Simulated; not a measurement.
NbH2 as a strained film

The calculation used DFT PBEsol, scalar-relativistic, plane waves, PAW. (420 eV cutoff, 12×12×8 k-mesh, Gaussian smearing of 0.10 eV, no spin polarisation)

Reference structure (relaxed):

```xyz
6
Lattice="2.2590 2.2590 0.0000 -2.2590 2.2590 0.0000 0.0000 0.0000 4.5180" Properties=species:S:1:pos:R:3 pbc="T T T"
Nb    0.0000    0.0000    0.0000
Nb    0.0000    2.2590    2.2590
H    -1.1295    1.1295    3.3885
H     1.1295    1.1295    3.3885
H     1.1295    1.1295    1.1295
H    -1.1295    1.1295    1.1295
```

The a-b plane is strained alike in both directions, as on a substrate, while c and the atoms relax within the symmetry that the strain leaves. Stress is positive in compression; energies are free energies at the smearing used, per atom. In a metal the modulus and the response of c depend on the k mesh and the smearing, and in simple metals such as Al they can be off by tens of per cent.

| strain (%) | c (Å) | σ in plane (GPa) | ΔE (meV/atom) |
| --- | --- | --- | --- |
| -4.5 | 4.7450 | 13.40 | 29.45 |
| -3.0 | 4.6599 | 9.17 | 13.22 |
| -1.5 | 4.5852 | 4.59 | 3.27 |
| +0.0 | 4.5179 | 0.02 | 0.00 |
| +1.5 | 4.4511 | -4.14 | 3.03 |
| +3.0 | 4.3805 | -7.69 | 11.57 |
| +4.5 | 4.3140 | -11.19 | 25.10 |

Get the biaxial modulus twice, from the stresses and from the energies of the innermost pair.

From stress: M = −Δσ/Δε = (4.59 − (-4.14)) / 0.030 = 291 GPa. Two in-plane directions each store σε/2, so the energy density is Mε²: M = (mean ΔE)/(V ε²) = 3.15 meV / (7.685 Å³ × 0.015²) × 0.16022 GPa Å³/meV = 292 GPa. The two agree.

How well does Mε², with M from the stresses, predict the outermost points?

28.3 meV predicted against 29.5 computed at -4.5 %; 28.3 meV predicted against 25.1 computed at +4.5 %. The departures hold terms beyond second order and the noise of the energies.

How does c respond, and up to what thickness can a film with 1 % or 2 % misfit stay coherent on a thick substrate?

c answers with ε_c = −0.99 ε. In an isotropic solid that ratio is 2ν/(1 − ν), so ν = r/(2 + r) = 0.33. A film of thickness h stores Mε²h per area, 29.1 mJ/m² per nm at 1 %. The Matthews–Blakeslee balance for pure edge misfit dislocations, h = b/(8πf(1 + ν)) × (ln(h/b) + 1), with b taken as the in-plane vector a = 3.19 Å, solved by iteration, gives 3.1 nm at f = 1 % and 1.0 nm at 2 %. This is an isotropic estimate in which the moduli cancel; the real Burgers vector, glide system, anisotropy and slow kinetics can shift it by a factor of a few, mostly upward.

Wall-clock times with 6 atoms in the input, where recorded: PBEsol single point, 6.6 s; PBEsol cell relaxation (6 runs), 28 to 42 s each. They ran on one thread of Arm Neoverse V2. Launch command: `dft run input.yaml --threads 1 --pin off --max-ram 2560MiB --backend cpu --events-out ev --progress --plain --runs-dir out`. Each time covers all that its run computed. The hosts were shared with other jobs. The program was a development build.
